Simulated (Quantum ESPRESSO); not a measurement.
Field gradients of KLuS$_{2}$ from a PBE PAW density (pw.x of a modified build of Quantum ESPRESSO, JTH datasets) with the all-electron reconstruction of Petrilli and co-workers, 22.5 Ha, k-mesh 7×7×7 through Γ:

```xyz
4
Lattice="1.9716 1.1383 7.2974 -1.9716 1.1383 7.2974 0.0000 -2.2767 7.2974" Properties=species:S:1:pos:R:3 pbc="T T T"
K      0.0000     0.0000     0.0000
Lu     0.0000     0.0000    10.9461
S      0.0000     0.0000    16.7921
S      0.0000     0.0000     5.1000
```
Geometry: a computed entry of the Materials Project; it was not checked against measured cells. It is KLuS2 in R-3m; whether this form has been observed was not checked. Stability against distortions was not tested. Forces on the atoms reach 0.28 eV/Å at this level. The run has no spin polarisation.

Vzz is the sum of three terms, each taken along its main axis: the smooth valence density, the ions (nucleus and frozen core) with the augmentation charges of all other spheres, and the all-electron minus smooth density in the atom's own sphere. The split hangs on the datasets.  Cores are frozen. Against all-electron runs on small test molecules, this scheme's |Vzz| missed by +10 % on K, −3 % on S. Lu had no test against all-electron runs. Spin–orbit coupling is left out, a limit on Lu.

```json
[
 {"site": "K (atom 1)", "smooth valence density": "-0.124", "ions and other spheres": "0.108", "own sphere": "?", "Vzz (a.u.)": "?"},
 {"site": "Lu (atom 2)", "smooth valence density": "0.133", "ions and other spheres": "-0.133", "own sphere": "?", "Vzz (a.u.)": "?"},
 {"site": "S (atoms 3, 4)", "smooth valence density": "0.023", "ions and other spheres": "-0.024", "own sphere": "?", "Vzz (a.u.)": "?"}
]
```

Q: What belongs in the gaps?

A: 
- K (atom 1), own sphere: -0.208
- K (atom 1), Vzz (a.u.): -0.224
- Lu (atom 2), own sphere: 0.369
- Lu (atom 2), Vzz (a.u.): 0.368
- S (atoms 3, 4), own sphere: -0.030
- S (atoms 3, 4), Vzz (a.u.): -0.031
